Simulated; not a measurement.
YNi$_{2}$P$_{2}$:
```yaml
crystal:
  lattice:
    - [-1.93949, 1.93949, 4.70629]
    - [1.93949, -1.93949, 4.70629]
    - [1.93949, 1.93949, -4.70629]
  atoms:
    - { symbol: Y, position: [0.00000, 0.00000, 0.00000] }
    - { symbol: Ni, position: [0.25000, 0.75000, 0.50000] }
    - { symbol: Ni, position: [0.75000, 0.25000, 0.50000] }
    - { symbol: P, position: [0.37643, 0.37643, 0.00000] }
    - { symbol: P, position: [0.62357, 0.62357, 0.00000] }
```

Relaxed with PBE. Special points in fractions of this cell's reciprocal vectors: Γ (0.000, 0.000, 0.000); X (0.000, 0.000, 0.500); P (0.250, 0.250, 0.250); N (0.000, 0.500, 0.000); M (0.500, 0.500, -0.500); S (0.292, 0.708, -0.292); S0 (-0.292, 0.292, 0.292); R (-0.085, 0.085, 0.500); G (0.500, 0.500, -0.085).

### Question
List the band energies nearest the Fermi level at these points for plane-wave PAW PBE with spin–orbit coupling.

### Answer
In eV from the Fermi level; about four levels below and three above (degenerate sets whole), none deeper than 8.9 eV; points with the same levels are listed once.

| k | below | above |
|---|---|---|
| Γ | -1.20 -1.20 -0.93 -0.93 | 0.15 0.15 0.16 0.16 |
| X | -0.82 -0.82 -0.68 -0.68 | 0.86 0.86 3.42 3.42 3.43 3.43 |
| P | -0.74 -0.74 -0.73 -0.73 | 0.56 0.56 3.96 3.96 |
| N | -1.90 -1.90 -1.09 -1.09 | 0.06 0.06 0.48 0.48 |
| M | -1.34 -1.34 -0.92 -0.92 | 0.08 0.08 1.33 1.33 |
| S | -1.00 -1.00 -0.83 -0.83 | 1.16 1.16 1.42 1.42 |
| R | -0.82 -0.82 -0.65 -0.65 | 0.92 0.92 3.14 3.14 |

Space group I4/mmm. The first step of the workflow began from a Materials Project structure, measured or hypothetical; the Crystallography Open Database files this formula in space group No. 139, but the cells were not matched. Whether it is the stable phase at ambient conditions was not checked. The cell was relaxed with PBE under the symmetry of its start; of distortions, only those at the zone centre were tested. No spin polarisation was allowed.

Potentials: the later of the program's two PAW sets.
